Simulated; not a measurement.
MnPt (L1₀ or tetragonal B2, P4/mmm) under volume change, PBE in a plane-wave PAW code, shape and atoms relaxed at each volume.

```csv
V (Å³/atom),E − E(relaxed) (meV/atom),P (GPa)
13.314,78.2,20.97
13.753,?,?
14.192,7.6,5.74
14.631,0.0,-0.02
15.070,?,?
15.509,25.7,-8.85
15.947,54.7,-12.19
```

Task: Some entries are withheld; supply them.

Result: 
- 13.753, E − E(relaxed) (meV/atom): 32.5
- 13.753, P (GPa): 12.66
- 15.070, E − E(relaxed) (meV/atom): 6.8
- 15.070, P (GPa): -4.82

Task: What does a third-order Birch–Murnaghan fit give for V₀, B₀ and B′?

Result: V₀ = 14.63 Å³/atom, B₀ = 175 GPa, B′ = 5.0.

The workflow started from an entry of the Crystallography Open Database (COD). Its standing as an ambient phase is unchecked. Symmetry was held in the PBE relaxation, as lowered by the spin order; whether a distortion lowers the energy is not shown. Magnetic state: antiferromagnetic, chosen from 5 collinear starts compared on coarse meshes (ties went to the first, and starts can fall back to one state), not a proven ground state. Scalar-relativistic: spin–orbit coupling is off unless named, which matters more the heavier the elements.

Potentials: the later of the program's two PAW sets.
